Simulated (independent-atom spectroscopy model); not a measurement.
X-ray reflectivity of Cr / CoSi₂ / SiC

Calculated: specular X-ray reflectivity by Parratt recursion with Névot-Croce roughness and Henke factors; no beam divergence or background; θ is the grazing angle of incidence, not 2θ. Photon energy 8047.8 eV; layers from the top.

```csv
layer,density (g/cm³),thickness (nm),roughness of its top (nm)
Cr,6.58,5.24,0.75
CoSi₂,4.23,48.3,0.56
SiC,3.21,substrate,0.47
```

```tsv
θ (°)	log₁₀ R
0.07	-0.02
0.09	-0.02
0.11	-0.03
0.13	-0.04
0.15	-0.05
0.17	-0.05
0.19	-0.06
0.21	-0.07
0.23	-0.09
0.25	-0.11
0.27	-0.15
0.29	-0.26
0.31	-0.41
0.33	-0.57
0.35	-0.63
0.37	-0.77
0.39	-0.87
0.41	-0.91
0.43	-1.05
0.45	-1.14
0.47	-1.17
0.49	-1.29
0.51	-1.42
0.53	-1.45
0.55	-1.52
0.57	-1.68
0.59	-1.77
0.61	-1.80
0.63	-1.92
0.65	-2.10
0.67	-2.16
0.69	-2.20
0.71	-2.37
0.73	-2.57
0.75	-2.61
0.77	-2.66
0.79	-2.89
0.81	-3.12
0.83	-3.10
0.85	-3.17
0.87	-3.49
0.89	-3.65
0.91	-3.49
0.93	-3.60
0.95	-3.90
0.97	-3.75
0.99	-3.58
1.01	-3.69
1.03	-3.83
1.05	-3.65
```

The reflectivity stays below one half from 0.31° on. Away from its ends the grid shows 4 minima deeper than 0.02 in log₁₀ R, and log₁₀ R is -3.6 at 1.05°.
